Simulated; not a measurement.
Input file for the program:

Input:
```yaml
crystal:
  lattice:
    - [2.9856022725, 0.0, 0.0]
    - [0.0, 2.9856022725, 0.0]
    - [0.0, 0.0, 2.9856022725]
  atoms:
    - { symbol: Ti, position: [0.0, 0.0, 0.0] }
    - { symbol: Co, position: [0.5, 0.5, 0.5] }
kpoints:
  mp_grid: { grid: [14, 14, 14] }
  band_path:
    path:
      - [[0.0, 0.0, 0.0], [0.0, 0.5, 0.0], [0.5, 0.5, 0.0], [0.0, 0.0, 0.0], [0.5, 0.5, 0.5], [0.0, 0.5, 0.0]]  # Γ-X-M-Γ-R-X
      - [[0.5, 0.5, 0.5], [0.5, 0.5, 0.0]]  # R-M
    npoints: 18
basis: { xc_grid: 2 }
hamiltonian:
  xc: pbe
  pseudopotentials: { kind: paw }
magnetization: { spin_polarized: true }
scf:
  n_extra_bands: 9
  convergence: { dr2_threshold: 0.0000000001 }
  occupations: { method: gaussian, width: 0.1 }
checkpoint: { write: metal.run }
output:
  forces: true
  stress: true
  eigenvalues: true
  cutoff_correction: 700 eV
  dos:
    e_range: [-15.0, 12.0]
    de: 0.05
    nscf_kmesh: { grid: [21, 21, 21] }
    projected: { site_lists: { cell: [Co, Ti] } }
```

Output (shortened):

```
Pseudopotential: Ti, paw, valence charge 12
Pseudopotential: Co, paw, valence charge 17
Functional definition: PBE
Crystal: 2 atoms, lattice volume = 26.613 Å³
Basis set: ecut = 420 eV, 485 PW (Γ), exchange–correlation on 40×40×40 points (8 copies of the dense FFT grid, shifted against one another)
Bands: 24, of which v1, the nominal top of the filled ones, is band 15 counted from 1 (14 counted from 0)
Symmetry: 48 space group operations
Space group: Pm-3m (ITA 221), of the structure as read, at distance tolerance 3.0e-5 Å
k-points: 120 of 2744
SCF iter   1: F=—  HF=-7626.789082 eV  |F-HF|=—  |Δ(HF+E_count)|=         —  Δρ=7.30e-2 (↑4.07e-2 ↓7.30e-2)  dr2=2.24e0  dr2_m=1.28e-1  M=0.935 μB ∫|m|=1.181 μB  β_m=0.30  ethr=3.10e-3  ⟨swp⟩=4.2  Hψ=21480  notcnv=0  defer=39
Mixer restart at iter 1: flushing history
preconditioner: auto → none
SCF iter   2: F=—  HF=-7625.984531 eV  |F-HF|=—  |Δ(HF+E_count)|=   8.05e-1  Δρ=3.30e-2 (↑2.88e-2 ↓3.30e-2)  dr2=8.71e-1  dr2_m=6.86e-2  M=0.928 μB ∫|m|=1.173 μB  β_m=0.39  ethr=3.10e-3  ⟨swp⟩=2.7  Hψ=10370  notcnv=0  defer=764
SCF iter   3: F=—  HF=-7626.235194 eV  |F-HF|=—  |Δ(HF+E_count)|=   2.51e-1  Δρ=2.37e-2 (↑7.46e-3 ↓2.37e-2)  dr2=1.12e-1  dr2_m=2.68e-2  M=0.909 μB ∫|m|=1.194 μB  β_m=0.39  ethr=3.00e-3  ⟨swp⟩=2.4  Hψ=9184  notcnv=0  defer=764
SCF iter   4: F=—  HF=-7626.397129 eV  |F-HF|=—  |Δ(HF+E_count)|=   1.62e-1  Δρ=1.14e-2 (↑1.14e-2 ↓7.68e-3)  dr2=3.75e-2  dr2_m=7.06e-3  M=0.912 μB ∫|m|=1.167 μB  β_m=0.58  ethr=3.87e-4  ⟨swp⟩=2.0  Hψ=9111  notcnv=0  defer=784
SCF iter   5: F=—  HF=-7626.576490 eV  |F-HF|=—  |Δ(HF+E_count)|=   1.79e-1  Δρ=9.16e-3 (↑9.12e-3 ↓9.16e-3)  dr2=5.91e-2  dr2_m=5.62e-4  M=0.903 μB ∫|m|=1.138 μB  β_m=0.79  ethr=1.29e-4  ⟨swp⟩=2.0  Hψ=8427  notcnv=0  defer=783
SCF iter   6: F=—  HF=-7626.623331 eV  |F-HF|=—  |Δ(HF+E_count)|=   4.68e-2  Δρ=3.20e-3 (↑2.02e-3 ↓3.20e-3)  dr2=5.36e-3  dr2_m=1.32e-4  M=0.892 μB ∫|m|=1.118 μB  β_m=0.90  ethr=1.29e-4  ⟨swp⟩=2.1  Hψ=8770  notcnv=0  defer=783
SCF iter   7: F=—  HF=-7626.626545 eV  |F-HF|=—  |Δ(HF+E_count)|=   3.21e-3  Δρ=4.87e-4 (↑2.78e-4 ↓4.87e-4)  dr2=1.07e-4  dr2_m=3.68e-6  M=0.887 μB ∫|m|=1.110 μB  β_m=0.89  ethr=1.85e-5  ⟨swp⟩=2.1  Hψ=9078  notcnv=0  defer=783
SCF iter   8: F=—  HF=-7626.626585 eV  |F-HF|=—  |Δ(HF+E_count)|=   3.99e-5  Δρ=2.47e-4 (↑5.96e-5 ↓2.47e-4)  dr2=7.87e-6  dr2_m=5.12e-6  M=0.887 μB ∫|m|=1.107 μB  β_m=0.95  ethr=3.68e-7  ⟨swp⟩=2.0  Hψ=8272  notcnv=0  defer=783
SCF iter  15: F=-7626.626586 eV  HF=-7626.626586 eV  |F-HF|=1.00e-11  |Δ(HF+E_count)|=  7.28e-12  Δρ=1.14e-7 (↑9.27e-8 ↓1.14e-7)  dr2=1.02e-11  dr2_m=3.42e-14  M=0.887 μB ∫|m|=1.106 μB  ethr=1.00e-12  ⟨swp⟩=6.9  Hψ=22442  notcnv=0
SCF 1 converged in 15 iterations: F = -7626.626586 eV  dr2 = 1.02e-11
NSCF: frozen V_eff on 110 k-points
NSCF: frozen V_eff on 286 k-points
SCF converged after 15 iterations
Magnetization: 0.8867 μB (14.9433 up, 14.0567 down)
Absolute magnetization: 1.1113 μB (∫|ρ↑−ρ↓|, with the PAW one-centre terms)
Spin contamination: 0.0734 ħ² per cell (⟨S²⟩ above its minimum at these occupations)
Per-site moments (μB) at R_I (Å): [(-0.032324524538556845, 1.0665630581023897), (0.9889750483351781, 1.0665630581023897)]
Free energy (F): -7626.626586 eV
Harris-Foulkes:  -7626.626586 eV  (|F-HF|=1.00e-11)
Internal energy: -7626.617087 eV  (E = F + TS)
E sigma→0 (E₀):  -7626.621836 eV
Entropy (-TS):   -0.009499 eV (-4.750 meV/atom)
Estimated correction to a cutoff of 700 eV: -0.005482 eV
Fermi energy:    16.651867 eV
--- Per-component energies (eV) ---
  E_band       = -404.773309
  E_kinetic    = 729.209957
  E_local      = -3882.156300  (includes V_loc(G=0)·N_el)
  E_nonlocal   = 459.836582
  E_hartree    = 1638.610895
  E_xc         = -257.691218
  E_vxc        = -328.745015  (∫ρ·V_xc dr)
  E_paw        = -2562.738595  (= ΣΔE_a)
  E_vpaw       = -660.140337  (= ΣTr[D̂ρ^β])
  E_aug_tail   = 0.000175  (compensation charges beyond the density's cutoff)
  E_ewald      = -3751.688582
  E_smearing   = -0.009499  (= −TS)
  E_closure    = 0.000000  (closes the sum)
  Σ components = -7626.626586   (vs F -7626.626586, Δ=0.00e0)
  [band-id]    e_kinetic+e_local+e_nonlocal+2·e_hartree+e_vxc+e_vpaw+e_augmentation_tail = -404.773150   (vs E_band -404.773309, Δ=1.60e-4)
--- Forces (eV/Å), atoms counted from 1 ---
  atom   1  Ti     0.00000000     0.00000000     0.00000000
  atom   2  Co     0.00000000     0.00000000     0.00000000
  max |Σ_I F_I| component: 0.0 eV/Å
--- Stress (GPa, compression-positive) ---
       -0.008058       0.000000       0.000000
        0.000000      -0.008058       0.000000
        0.000000       0.000000      -0.008058
  P = ⅓ Tr σ = -0.0081 GPa (-0.081 kbar)
--- Band table (eV; the first three rows and the last of 240) ---
  k-point 0 ↑: bands = ["-79.1046", "-42.3664", "-42.3664", "-42.3664", "-40.4230", "-16.5322", "-16.5322", "-16.5322", "8.9403", "12.4447", "12.4447", "14.7679", "14.7679", "14.7679", "17.1447", "17.1447", "19.3523", "19.3523", "19.3523", "25.5204", …
  k-point 1 ↑: bands = ["-79.1046", "-42.3681", "-42.3663", "-42.3663", "-40.4209", "-16.5474", "-16.5311", "-16.5311", "9.0416", "12.4843", "12.4894", "14.7601", "14.7601", "14.7839", "17.1013", "17.1626", "19.2132", "19.2132", "19.3324", "25.0229", …
  k-point 2 ↑: bands = ["-79.1044", "-42.3726", "-42.3661", "-42.3661", "-40.4150", "-16.5900", "-16.5281", "-16.5281", "9.3401", "12.5998", "12.6135", "14.7392", "14.7392", "14.8295", "16.9746", "17.2003", "18.8600", "18.8600", "19.2757", "23.8935", …
  k-point 119 ↓: bands = ["-77.9330", "-41.2446", "-41.2446", "-41.2446", "-40.3506", "-16.7803", "-16.7803", "-16.7803", "14.3391", "14.3391", "14.3391", "14.5506", "14.5506", "14.5506", "16.7419", "16.7419", "19.8132", "19.8132", "23.7919", "25.0122", …
```

Cost: about 28 core-seconds (a rough figure) on shared cores.

Symmetry was held in the PBE relaxation. The run started spin-polarised, from moments on both sites (left out of the input above). Spin order of the final state: ferromagnetic, chosen from 3 collinear starts compared on coarse meshes (ties went to the first, and starts can fall back to one state), not a proven ground state.

Potentials: the later of the program's two PAW sets.

The program is a plane-wave DFT code.
